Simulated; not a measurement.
Input:

Input:
```yaml
crystal:
  lattice:
    - [2.246758692, 1.2971667356, 3.8331309429]
    - [-2.246758692, 1.2971667356, 3.8331309429]
    - [0.0, -2.5943334713, 3.8331309429]
  atoms:
    - { symbol: Bi, position: [0.2371728327, 0.2371728327, 0.2371728327] }
    - { symbol: Bi, position: [0.7628271673, 0.7628271673, 0.7628271673] }
kpoints:
  mp_grid: { grid: [11, 11, 11] }
  band_path:
    path:
      - [[0.0, 0.0, 0.0], [0.5, 0.5, 0.5], [0.756986147, 0.243013853, 0.5]]  # Γ-T-H_2
      - [[0.5, -0.243013853, 0.243013853], [0.5, 0.0, 0.0], [0.0, 0.0, 0.0], [0.3715069265, -0.3715069265, 0.0]]  # H_0-L-Γ-S_0
      - [[0.6284930735, 0.0, 0.3715069265], [0.5, 0.0, 0.5], [0.0, 0.0, 0.0]]  # S_2-F-Γ
    npoints: 16
basis: { xc_grid: 2 }
hamiltonian:
  xc: lda
  pseudopotentials: { paw: { folder: ./paw }, kind: paw }
scf:
  n_extra_bands: 8
  convergence: { dr2_threshold: 0.0000000001 }
  occupations: { method: gaussian, width: 0.1 }
checkpoint: { write: metal.run }
output:
  forces: true
  stress: true
  eigenvalues: true
  cutoff_correction: 700 eV
  dos:
    e_range: [-15.0, 12.0]
    de: 0.05
    nscf_kmesh: { grid: [17, 17, 17] }
    projected: { site_lists: { cell: [Bi] } }
```

Output (shortened):

```
Pseudopotential: Bi, paw, valence charge 15
Functional definition: SPW92
Crystal: 2 atoms, lattice volume = 67.028 Å³
Basis set: ecut = 420 eV, 1291 PW (Γ), exchange–correlation on 64×64×64 points (8 copies of the dense FFT grid, shifted against one another)
Bands: 23, of which v1, the nominal top of the filled ones, is band 15 counted from 1 (14 counted from 0)
Symmetry: 12 space group operations
Space group: R-3m (ITA 166), of the structure as read, at distance tolerance 4.1e-5 Å
k-points: 146 of 1331
SCF iter   1: F=—  HF=-24175.712777 eV  |F-HF|=—  |Δ(HF+E_count)|=         —  Δρ=1.15e-2  dr2=7.63e-2  ethr=3.10e-3  ⟨swp⟩=7.5  Hψ=18365  notcnv=0  defer=37
preconditioner: auto → none
SCF iter   2: F=—  HF=-24175.691616 eV  |F-HF|=—  |Δ(HF+E_count)|=   2.12e-2  Δρ=5.16e-3  dr2=1.41e-2  ethr=2.54e-4  ⟨swp⟩=1.1  Hψ=4603  notcnv=0  defer=96
SCF iter   3: F=—  HF=-24175.689160 eV  |F-HF|=—  |Δ(HF+E_count)|=   2.46e-3  Δρ=5.31e-4  dr2=1.07e-4  ethr=4.71e-5  ⟨swp⟩=2.0  Hψ=5080  notcnv=0  defer=96
SCF iter   4: F=—  HF=-24175.689154 eV  |F-HF|=—  |Δ(HF+E_count)|=   5.54e-6  Δρ=1.35e-4  dr2=1.65e-5  ethr=3.58e-7  ⟨swp⟩=2.0  Hψ=5094  notcnv=0  defer=96
SCF iter   5: F=—  HF=-24175.689165 eV  |F-HF|=—  |Δ(HF+E_count)|=   1.07e-5  Δρ=4.68e-5  dr2=1.42e-6  ethr=5.50e-8  ⟨swp⟩=2.0  Hψ=5095  notcnv=0  defer=96
SCF iter   6: F=—  HF=-24175.689151 eV  |F-HF|=—  |Δ(HF+E_count)|=   1.45e-5  Δρ=9.97e-6  dr2=5.27e-8  ethr=4.72e-9  ⟨swp⟩=2.5  Hψ=4935  notcnv=0  defer=96
SCF iter   7: F=—  HF=-24175.689151 eV  |F-HF|=—  |Δ(HF+E_count)|=   5.33e-9  Δρ=1.08e-6  dr2=4.37e-10  ethr=1.76e-10  ⟨swp⟩=2.3  Hψ=4954  notcnv=0  defer=96
SCF iter   8: F=-24175.689151 eV  HF=-24175.689151 eV  |F-HF|=0.00e0  |Δ(HF+E_count)|=  2.91e-11  Δρ=6.50e-8  dr2=3.16e-12  ethr=1.00e-12  ⟨swp⟩=9.1  Hψ=16123  notcnv=0
SCF 1 converged in 8 iterations: F = -24175.689151 eV  dr2 = 3.16e-12
NSCF: frozen V_eff on 115 k-points
NSCF: frozen V_eff on 489 k-points
SCF converged after 8 iterations
Free energy (F): -24175.689151 eV
Harris-Foulkes:  -24175.689151 eV  (|F-HF|=0.00e0)
Internal energy: -24175.688364 eV  (E = F + TS)
E sigma→0 (E₀):  -24175.688757 eV
Entropy (-TS):   -0.000787 eV (-0.393 meV/atom)
Estimated correction to a cutoff of 700 eV: -0.001482 eV
Fermi energy:    10.121836 eV
--- Per-component energies (eV) ---
  E_band       = -205.689230
  E_kinetic    = 511.268652
  E_local      = -2643.931573  (includes V_loc(G=0)·N_el)
  E_nonlocal   = 825.192208
  E_hartree    = 980.825446
  E_xc         = -301.836654
  E_vxc        = -263.601586  (∫ρ·V_xc dr)
  E_paw        = -20705.234703  (= ΣΔE_a)
  E_vpaw       = -596.268279  (= ΣTr[D̂ρ^β])
  E_aug_tail   = 0.000447  (compensation charges beyond the density's cutoff)
  E_ewald      = -2841.962545
  E_core_change = -0.009642  (= ΣΔE_core)
  E_smearing   = -0.000787  (= −TS)
  E_closure    =  0.000000  (closes the sum)
  Σ components = -24175.689151   (vs F -24175.689151, Δ=0.00e0)
  [band-id]    e_kinetic+e_local+e_nonlocal+2·e_hartree+e_vxc+e_vpaw+e_augmentation_tail = -205.689240   (vs E_band -205.689230, Δ=-9.61e-6)
--- Forces (eV/Å), atoms counted from 1 ---
  atom   1  Bi     0.00000000     0.00000000     0.00014726
  atom   2  Bi     0.00000000     0.00000000    -0.00014726
  max |Σ_I F_I| component: 1.16e-17 eV/Å
--- Stress (GPa, compression-positive) ---
       -0.000348       0.000000       0.000000
        0.000000      -0.000348       0.000000
        0.000000       0.000000       0.000114
  P = ⅓ Tr σ = -0.0002 GPa (-0.002 kbar)
--- Band table (eV; the first three rows and the last of 146) ---
  k-point 0: bands = ["-12.7726", "-12.7726", "-12.5997", "-12.5997", "-12.5879", "-12.3892", "-12.3809", "-12.3809", "-12.2449", "-12.2449", "-3.2962", "2.7120", "8.5803", "8.8152", "8.8152", "12.9166", "13.2128", "13.2128", "15.6936", "15.8495", "15.8495", …
  k-point 1: bands = ["-12.7647", "-12.7636", "-12.5963", "-12.5946", "-12.5832", "-12.3934", "-12.3852", "-12.3842", "-12.2550", "-12.2534", "-3.2148", "2.5055", "8.6212", "8.8212", "8.8456", "12.7057", "12.8269", "12.9784", "15.3350", "15.6878", "15.9525", …
  k-point 2: bands = ["-12.7422", "-12.7373", "-12.5867", "-12.5798", "-12.5692", "-12.4071", "-12.3978", "-12.3929", "-12.2837", "-12.2777", "-2.9725", "1.9511", "8.6980", "8.8464", "8.9496", "11.9292", "12.3050", "12.4199", "15.1560", "15.9398", "16.3467", …
  k-point 145: bands = ["-12.6484", "-12.6453", "-12.5484", "-12.5456", "-12.5298", "-12.4429", "-12.4244", "-12.4233", "-12.3851", "-12.3839", "-1.7423", "-0.1536", "8.0787", "9.1836", "9.4965", "10.6823", "11.0576", "12.1530", "17.1493", "18.1970", …
```

Cost: very roughly 50 core-seconds on shared cores.

Symmetry was held in the LDA relaxation. Scalar-relativistic: spin–orbit coupling is off unless named, which matters more the heavier the elements.

Potentials: the earlier of the program's two PAW sets. The files were generated under PBE; for other functionals the program regenerates the frozen cores, and for LDA and PBEsol the local potential too.

The program is a plane-wave DFT code.
